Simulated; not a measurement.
Data:

V₂GeC:
Space group P6₃/mmc (No. 194); a = 3.002 Å, b = 3.002 Å, c = 12.025 Å, α = 90.00°, β = 90.00°, γ = 120.00°

| atom | site | symmetry | x | y | z |
|---|---|---|---|---|---|
| V | 4f | 3m. | 0.3333 | 0.6667 | 0.0887 |
| Ge | 2d | -6m2 | 0.6667 | 0.3333 | 0.2500 |
| C | 2a | -3m. | 0.0000 | 0.0000 | 0.0000 |

This is the r²SCAN-relaxed structure.

All from DFT-r²SCAN with PAW potentials, unless another level is named. Predict the electronic character.

metallic (no gap).

What about the formation energy from the elements (no fitted shifts)?

-0.54 eV/atom.

Predict the density of states at the Fermi level.

0.65 states/eV per atom (mean over ±0.08 eV).

Give the gap with spin–orbit coupling.

none (metallic).

Space group P6_3/mmc. The workflow started from a Materials Project entry (that database holds measured and hypothetical structures alike); the Crystallography Open Database copy checked does not list it. Its standing as an ambient phase is unchecked. The cell was relaxed with r²SCAN under the symmetry of its start; of distortions, only those at the zone centre were tested. No spin polarisation was allowed. The references are the lowest solids computed at this level, not always the standard phases. Spin–orbit coupling is left out wherever it is not named.

Potentials: the later of the program's two PAW sets.
